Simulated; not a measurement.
BW (rock salt), relaxed with r²SCAN (plane waves, PAW): a = 4.4520 Å, b = 4.4520 Å, c = 4.4520 Å, α = 90.00°, β = 90.00°, γ = 90.00°.

ΔH_f (eV/atom): -0.13
B₀ by P(V) fit (GPa): 317
K_Hill (GPa): 318
G_Hill (GPa): 190
Θ_D (K): 535

Task: The same phase is relaxed and computed with PBEsol in the same code. What are the cell and these values now?

Result: a = 4.4361 Å, b = 4.4361 Å, c = 4.4361 Å, α = 90.00°, β = 90.00°, γ = 90.00°.

* **ΔH_f (eV/atom)**: -0.17
* **B₀ by P(V) fit (GPa)**: 321
* **K_Hill (GPa)**: 321
* **G_Hill (GPa)**: 184
* **Θ_D (K)**: 526

Typed or built starts, not in the databases checked: BW, rock salt. All cells were relaxed under the symmetry of their starts (and spin orders); stability against distortions was not tested throughout. Named crystals with no word on spin ran without spin polarisation. Scalar-relativistic: spin–orbit coupling is off unless named, which matters more the heavier the elements.

Potentials: the earlier of the program's two PAW sets. The files were generated under PBE; for other functionals the program regenerates the frozen cores, and for LDA and PBEsol the local potential too.

The program is a plane-wave DFT code.

Formation energies count from the lowest solids of the elements computed at the same level, not from gases.
